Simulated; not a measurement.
NbCuN$_{2}$ in space group R-3m (No. 166; Nb on 3b, Cu on 3a, N on 6c) under volume change, the unnamed program at the PBEsol level (PAW), shape and atoms relaxed at each volume.

```tsv
V (Å³/atom)	E − E(relaxed) (meV/atom)	P (GPa)	gap on the k-mesh (eV)
11.069	(withheld)	(withheld)	(withheld)
11.434	(withheld)	(withheld)	(withheld)
11.799	7.5	6.77	0.08
12.164	0.0	0.00	0.14
12.529	6.8	-5.81	0.19
12.894	25.9	-10.80	0.23
13.259	55.5	-15.08	0.26
```

Question: What belongs in the gaps?

Answer: 
- 11.069, E − E(relaxed) (meV/atom): 75.2
- 11.069, P (GPa): 23.81
- 11.069, gap on the k-mesh (eV): 0.00
- 11.434, E − E(relaxed) (meV/atom): 31.7
- 11.434, P (GPa): 14.65
- 11.434, gap on the k-mesh (eV): 0.01

Question: What does a third-order Birch–Murnaghan fit give for V₀, B₀ and B′?

Answer: V₀ = 12.16 Å³/atom, B₀ = 209 GPa, B′ = 4.1.

The start of the workflow was typed in or built on a structure type; neither database checked (COD, Materials Project) lists it. Whether it is the stable phase at ambient conditions was not checked. The PBEsol relaxation kept the symmetry of its start; its stability against distortions is not shown here. The workflow began spin-polarised and lost its moments. Spin–orbit coupling is left out wherever it is not named.

Potentials: the earlier of the program's two PAW sets. The files were generated under PBE; for other functionals the program regenerates the frozen cores, and for LDA and PBEsol the local potential too.
